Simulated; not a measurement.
MgSe (rock salt, Fm-3m) at seven volumes, r²SCAN in a plane-wave PAW code, scaled uniformly. One row is withheld.

```tsv
V (Å³/atom)	P (GPa)
18.640	7.56
19.254	4.64
19.869	2.14
20.483	0.00
21.098	-1.85
21.712	-3.43
22.327	?
```

Question: Fit the shown pressures and predict the withheld one.

Answer: P = (3/2)B₀(x^(7/2) − x^(5/2))[1 + (3/4)(B′ − 4)(x − 1)] with x = (V₀/V)^(2/3). Least squares on the six rows gives V₀ = 20.482 Å³/atom, B₀ = 66.2 GPa, B′ = 4.07. At V = 22.327, x = 0.9441 and P = -4.79 GPa. The run itself gave -4.79 GPa.

The cell was relaxed with r²SCAN under the symmetry of its start.

Potentials: the later of the program's two PAW sets.
